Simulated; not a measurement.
Li$_{2}$O$_{2}$ in space group P6_3/mmc (No. 194; Li on 2a, Li on 2c, O on 4f) under volume change, plane-wave PAW r²SCAN, shape and atoms relaxed at each volume.

```tsv
V (Å³/atom)	E − E(relaxed) (meV/atom)	P (GPa)	gap on the k-mesh (eV)
7.246	19.2	9.32	2.97
7.485	8.0	5.70	2.92
7.724	1.9	2.62	2.88
7.962	0.0	-0.01	2.83
8.201	1.7	-2.24	2.79
8.440	6.5	-4.15	2.74
8.679	13.9	-5.78	2.69
```

### Question
What does a third-order Birch–Murnaghan fit give for V₀, B₀ and B′?

### Answer
V₀ = 7.96 Å³/atom, B₀ = 80.7 GPa, B′ = 4.3.

### Question
How does the gap respond to pressure near equilibrium?

### Answer
dE_g/d ln V ≈ -1.5 eV, so dE_g/dP = −(dE_g/d ln V)/B₀ ≈ 19 meV/GPa (for the gap sampled on this mesh).

The first step of the workflow began from a Materials Project structure, measured or hypothetical; the Crystallography Open Database files this formula in space group No. 194, but the cells were not matched. Whether it is the stable phase at ambient conditions was not checked. The r²SCAN relaxation kept the symmetry of its start; whether a distortion lowers the energy is not shown.

Potentials: the later of the program's two PAW sets.
